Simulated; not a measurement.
A run. Input:

Input:
```yaml
crystal:
  lattice:
    - [3.3274491554, 0.0, 0.0]
    - [-1.6637245777, 2.8816554984, 0.0]
    - [0.0, 0.0, 6.5286147043]
  atoms:
    - { symbol: Bi, position: [0.3333333333, 0.6666666667, 0.9969324769] }
    - { symbol: N, position: [0.3333333333, 0.6666666667, 0.4472838428] }
    - { symbol: Ga, position: [0.6666666667, 0.3333333333, 0.5063158709] }
    - { symbol: N, position: [0.6666666667, 0.3333333333, 0.8194678094] }
kpoints:
  mp_grid: { grid: [14, 14, 7] }
basis: { xc_grid: 2 }
hamiltonian:
  xc: pbesol
  pseudopotentials: { paw: { folder: ./paw }, kind: paw }
scf:
  occupations: { method: gaussian, width: 0.05 }
relax:
  f_tol: 0.002
  max_steps: 60
  cell: { stress_tol: 0.015 }
output: { eigenvalues: true }
```

Output (shortened):

```
Pseudopotential: Bi, paw, valence charge 15
Pseudopotential: N, paw, valence charge 5
Pseudopotential: Ga, paw, valence charge 13
Functional definition: PBEsol
Crystal: 4 atoms, lattice volume = 62.600 Å³
Basis set: ecut = 420 eV, 1257 PW (Γ), exchange–correlation on 48×48×90 points (8 copies of the dense FFT grid, shifted against one another)
Bands: 23, of which v1, the nominal top of the filled ones, is band 19 counted from 1 (18 counted from 0)
Symmetry: 6 space group operations
Space group: P3m1 (ITA 156), of the structure as read, at distance tolerance 4.0e-5 Å
k-points: 144 of 1372 (time reversal used)
SCF 1 converged in 9 iterations: F = -16743.610508 eV  dr2 = 5.42e-8
relax step   1: F+E_penalty+E_count = -16743.61050827 eV  Δ(F+E_penalty+E_count) = +0.000e0 eV  max|allowed force component| = 2.890e-2 eV/Å  Δτ_max = 0.0000 Å  P = +0.027 GPa  Ω = 62.600 Å³  (9 SCF iters, dr2 threshold 1.00e-7 eV, accepted)
Crystal: 4 atoms, lattice volume = 62.841 Å³
SCF 2 converged in 8 iterations: F = -16743.610203 eV  dr2 = 1.22e-8
relax step   2: F+E_penalty+E_count = -16743.61020254 eV  Δ(F+E_penalty+E_count) = +3.057e-4 eV  max|allowed force component| = 6.260e-2 eV/Å  Δτ_max = 0.0097 Å  P = -0.088 GPa  Ω = 62.841 Å³  energy of the carried Pulay correction = -2.906e-4 eV  (8 SCF …
Crystal: 4 atoms, lattice volume = 62.728 Å³
SCF 3 converged in 12 iterations: F = -16743.610488 eV  dr2 = 1.14e-12
relax step   3: F+E_penalty+E_count = -16743.61048834 eV  Δ(F+E_penalty+E_count) = +1.993e-5 eV  max|allowed force component| = 2.674e-2 eV/Å  Δτ_max = 0.0053 Å  P = -0.032 GPa  Ω = 62.728 Å³  energy of the carried Pulay correction = -1.548e-4 eV  (12 SCF iters, accepted)
Crystal: 4 atoms, lattice volume = 62.796 Å³
SCF 4 converged in 7 iterations: F = -16743.610445 eV  dr2 = 3.87e-8
relax step   4: F+E_penalty+E_count = -16743.61044511 eV  Δ(F+E_penalty+E_count) = +4.322e-5 eV  max|allowed force component| = 1.451e-2 eV/Å  Δτ_max = 0.0024 Å  P = -0.109 GPa  Ω = 62.796 Å³  energy of the carried Pulay correction = -2.373e-4 eV  (7 SCF …
Crystal: 4 atoms, lattice volume = 62.725 Å³
SCF 5 converged in 7 iterations: F = -16743.610546 eV  dr2 = 8.44e-9
relax step   5: F+E_penalty+E_count = -16743.61054585 eV  Δ(F+E_penalty+E_count) = -1.007e-4 eV  max|allowed force component| = 7.826e-3 eV/Å  Δτ_max = 0.0011 Å  P = +0.078 GPa  Ω = 62.725 Å³  energy of the carried Pulay correction = -1.512e-4 eV  (7 SCF …
Crystal: 4 atoms, lattice volume = 62.762 Å³
SCF 6 converged in 6 iterations: F = -16743.610506 eV  dr2 = 2.05e-8
relax step   6: F+E_penalty+E_count = -16743.61050640 eV  Δ(F+E_penalty+E_count) = +3.945e-5 eV  max|allowed force component| = 1.017e-2 eV/Å  Δτ_max = 0.0006 Å  P = -0.025 GPa  Ω = 62.762 Å³  energy of the carried Pulay correction = -1.963e-4 eV  (6 SCF …
Crystal: 4 atoms, lattice volume = 62.754 Å³
SCF 7 converged in 6 iterations: F = -16743.610523 eV  dr2 = 1.95e-9
relax step   7: F+E_penalty+E_count = -16743.61052341 eV  Δ(F+E_penalty+E_count) = -1.701e-5 eV  max|allowed force component| = 3.184e-4 eV/Å  Δτ_max = 0.0005 Å  P =  0.000 GPa  Ω = 62.754 Å³  energy of the carried Pulay correction = -1.858e-4 eV  (6 SCF …
Crystal: 4 atoms, lattice volume = 62.754 Å³
SCF 8 converged in 9 iterations: F = -16743.610732 eV  dr2 = 1.01e-12
relax step   8: F+E_penalty+E_count = -16743.61073194 eV  Δ(F+E_penalty+E_count) = -2.085e-4 eV  max|allowed force component| = 2.935e-4 eV/Å  Δτ_max = 0.0000 Å  P = +0.005 GPa  Ω = 62.754 Å³  stress off target by 1.64e-2 GPa  SCF on the basis re-selected at …
Crystal: 4 atoms, lattice volume = 62.762 Å³
SCF 9 converged in 6 iterations: F = -16743.610723 eV  dr2 = 2.50e-10
relax step   9: F+E_penalty+E_count = -16743.61072262 eV  Δ(F+E_penalty+E_count) = +9.326e-6 eV  max|allowed force component| = 6.690e-5 eV/Å  Δτ_max = 0.0002 Å  P = +0.000 GPa  Ω = 62.762 Å³  energy of the carried Pulay correction = -9.954e-6 eV  (6 SCF …
Crystal: 4 atoms, lattice volume = 62.762 Å³
SCF 10 converged in 9 iterations: F = -16743.610728 eV  dr2 = 2.13e-12
relax step  10: F+E_penalty+E_count = -16743.61072792 eV  Δ(F+E_penalty+E_count) = -5.300e-6 eV  max|allowed force component| = 6.600e-5 eV/Å  Δτ_max = 0.0000 Å  P = +0.000 GPa  Ω = 62.762 Å³  stress off target by 1.37e-3 GPa  SCF on the basis re-selected at …
SCF converged after 9 iterations
Stability not checked: this state was not tested for a lower state beside it, because too few of the mixer's solves of this state at the end of the SCF gave a …
Free energy (F): -16743.610728 eV
Harris-Foulkes:  -16743.610728 eV  (|F-HF|=0.00e0)
Internal energy: -16743.610392 eV  (E = F + TS)
E sigma→0 (E₀):  -16743.610560 eV
Entropy (-TS):   -0.000336 eV (-0.084 meV/atom)
Fermi energy:    10.256585 eV
--- Per-component energies (eV) ---
  E_band       = -99.141620
  E_kinetic    = 618.028595
  E_local      = -3042.481626  (includes V_loc(G=0)·N_el)
  E_nonlocal   = 393.716455
  E_hartree    = 1508.029514
  E_xc         = -329.683474
  E_vxc        = -335.211788  (∫ρ·V_xc dr)
  E_paw        = -12711.076419  (= ΣΔE_a)
  E_vpaw       = -749.253863  (= ΣTr[D̂ρ^β])
  E_aug_tail   = 0.001555  (compensation charges beyond the density's cutoff)
  E_ewald      = -3181.153963
  E_core_change = 1.008971  (= ΣΔE_core)
  E_smearing   = -0.000336  (= −TS)
  E_closure    = 0.000000  (closes the sum)
  Σ components = -16743.610728   (vs F -16743.610728, Δ=0.00e0)
--- Forces (eV/Å), atoms counted from 1 ---
  atom   1  Bi     0.00000000     0.00000000     0.00000254
  atom   2  N      0.00000000     0.00000000     0.00006612
  atom   3  Ga     0.00000000     0.00000000    -0.00001858
  atom   4  N      0.00000000     0.00000000    -0.00004960
  max |Σ_I F_I| component: 4.78e-7 eV/Å
--- Stress (GPa, compression-positive) ---
       -0.000104       0.000000       0.000000
        0.000000      -0.000104       0.000000
        0.000000       0.000000       0.001374
  P = ⅓ Tr σ = 0.0004 GPa (0.004 kbar)
--- Band table (eV; the first three rows and the last of 144) ---
  k-point 0: bands = ["-13.2582", "-13.2582", "-13.1578", "-13.0029", "-13.0029", "-7.0405", "-4.7626", "-3.5395", "-3.5395", "-3.3549", "-3.3549", "-2.8188", "0.0036", "6.8643", "7.9642", "7.9642", "8.1859", "9.4805", "9.4805", "11.8666", "13.2316", "15.9234", "15.9234"]
  k-point 1: bands = ["-13.2582", "-13.2582", "-13.1578", "-13.0029", "-13.0029", "-7.0315", "-4.7699", "-3.5395", "-3.5395", "-3.3549", "-3.3549", "-2.8815", "0.1328", "6.5023", "7.9689", "7.9689", "8.5650", "9.4738", "9.4738", "11.7701", "13.1626", "15.9236", "15.9236"]
  k-point 2: bands = ["-13.2582", "-13.2582", "-13.1577", "-13.0029", "-13.0029", "-7.0109", "-4.7873", "-3.5395", "-3.5395", "-3.3549", "-3.3549", "-3.0083", "0.4225", "5.9310", "7.9797", "7.9797", "9.2150", "9.4586", "9.4586", "11.4773", "13.0469", "15.9242", "15.9242"]
  k-point 143: bands = ["-13.3032", "-13.1227", "-13.1052", "-13.0721", "-12.9556", "-4.4264", "-4.3496", "-3.4423", "-3.4219", "-3.3295", "-3.1542", "-1.3843", "-0.6361", "3.6392", "4.2403", "6.0348", "6.6107", "7.5515", "9.4091", "11.1662", "11.8453", "15.4722", "17.1025"]
--- Relaxed structure (8 steps of the walk, 7 accepted, 2 SCFs on fresh bases) ---
  F+E_penalty+E_count = -16743.61072792 eV   max|allowed force component| = 6.600e-5 eV/Å   (the final SCF, on the basis selected at the relaxed cell)
  cell:  # Å, volume = 62.7615 Å³
    - [3.3266936396796, 0.0, 1.1979104441590104e-18]
    - [-1.6633468198398, 2.88100120257065, -5.98955222079505e-19]
    - [2.350357698914364e-18, 0.0, 6.548430941515959]
  atoms:
    - { symbol: Bi, position: [0.33333333333333326, 0.6666666666666665, 0.9958836975916701] }
    - { symbol: N, position: [0.33333333333333326, 0.6666666666666665, 0.44844013218031226] }
    - { symbol: Ga, position: [0.6666666666666666, 0.33333333333333326, 0.5063146895121146] }
    - { symbol: N, position: [0.6666666666666666, 0.33333333333333326, 0.8193614807159024] }
```

Cost: very roughly 6 core-minutes on shared cores.

The start of the workflow was typed in or built on a structure type; neither database checked (COD, Materials Project) lists it. Whether it is the stable phase at ambient conditions was not checked. The cell was relaxed with PBEsol under the symmetry of its start; its stability against distortions is not shown here. Its formation energy is positive at this level, so the cell may be metastable or incomplete. Spin–orbit coupling is left out wherever it is not named.

Potentials: the earlier of the program's two PAW sets. The files were generated under PBE; for other functionals the program regenerates the frozen cores, and for LDA and PBEsol the local potential too.

The program is a plane-wave DFT code.
